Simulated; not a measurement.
WGe2P4:
```xyz
7
Lattice="3.5489 0.0000 0.0000 -1.7745 3.0735 0.0000 0.0000 0.0000 46.0000" Properties=species:S:1:pos:R:3 pbc="T T F"
P      0.0000     2.0490    18.1849
Ge     1.7745     1.0245    19.2781
P      1.7745     1.0245    21.6116
W      0.0000     0.0000    23.0000
P      1.7745     1.0245    24.3884
Ge     1.7745     1.0245    26.7219
P      0.0000     2.0490    27.8151
```
The layer is periodic in x and y and isolated along z.

Relaxed with PBE. Independent particles, no excitons; A = (ω/c) L ε₂ for a thin sheet at normal incidence, with L the cell height; 0.1 eV broadening, 12 × 12 × 1 k-mesh, whose convergence was not tested, so small peaks and dips may come from the mesh. This A is the weak-absorption (linear) form. Where it is large it overstates the fraction of light absorbed, which cannot exceed one half for a free-standing thin sheet.

Tabulate this linear-form absorbance from PBE in a plane-wave PAW code.



| E (eV) | A xx (%) |
|---|---|
| 0.2 | 0.0 |
| 0.4 | 0.5 |
| 0.6 | 3.6 |
| 0.8 | 3.3 |
| 1.0 | 3.5 |
| 1.2 | 4.2 |
| 1.4 | 5.7 |
| 1.6 | 7.1 |
| 1.8 | 9.8 |
| 2.0 | 9.1 |
| 2.2 | 4.6 |
| 2.4 | 13.1 |
| 2.6 | 12.3 |
| 2.8 | 27.4 |
| 3.0 | 31.3 |
| 3.2 | 36.2 |
| 3.4 | 46.7 |
| 3.6 | 41.3 |
| 3.8 | 54.4 |
| 4.0 | 54.4 |
| 4.2 | 53.7 |
| 4.4 | 66.8 |
| 4.6 | 65.4 |
| 4.8 | 66.8 |
| 5.0 | 53.0 |
| 5.2 | 48.3 |
| 5.4 | 38.6 |
| 5.6 | 34.3 |
| 5.8 | 40.5 |
| 6.0 | 28.2 |
| 6.2 | 23.7 |
| 6.4 | 22.1 |
| 6.6 | 20.3 |
| 6.8 | 17.2 |
| 7.0 | 21.3 |
| 7.2 | 24.4 |
| 7.4 | 20.1 |
| 7.6 | 17.9 |
| 7.8 | 16.9 |
| 8.0 | 25.4 |

Space group P-6m2 (MA2Z4 (prismatic core, outer Z over the empty site)-type). The layer was typed in or built on a layer type; whether it exists free-standing was not checked. The PBE relaxation kept the symmetry of its start; its stability against distortions is not shown here. The run is not spin-polarised. Scalar-relativistic: spin–orbit coupling is off unless named, which matters more the heavier the elements.

Potentials: the later of the program's two PAW sets.
